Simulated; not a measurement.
### Question
Each is relaxed and computed with DFT-PBEsol with PAW potentials. Which is the only metal?
A. WO3, ReO3 type
B. SnC, wurtzite
C. B4C, R-3m (B on 18h, B on 18h, C on 6c, C on 3b)
D. WC, P-6m2 (W on 1a, C on 1f)

### Answer
D, WC, P-6m2 (W on 1a, C on 1f). WC: metal; SnC: gap 0.96 eV (direct); WO3: gap 0.59 eV (indirect); B4C: gap 1.46 eV (indirect). Typed or built starts, not in the databases checked: SnC, wurtzite. Standing as an ambient phase not checked: WO3, ReO3 type; B4C, R-3m (B on 18h, B on 18h, C on 6c, C on 3b). Unstable at this level: WO3, ReO3 type. All cells were relaxed under the symmetry of their starts (and spin orders); stability against distortions was not tested throughout. Rows with no word on spin ran without spin polarisation. Scalar-relativistic: spin–orbit coupling is off unless named, which matters more the heavier the elements.

Potentials: the earlier of the program's two PAW sets. The files were generated under PBE; for other functionals the program regenerates the frozen cores, and for LDA and PBEsol the local potential too.
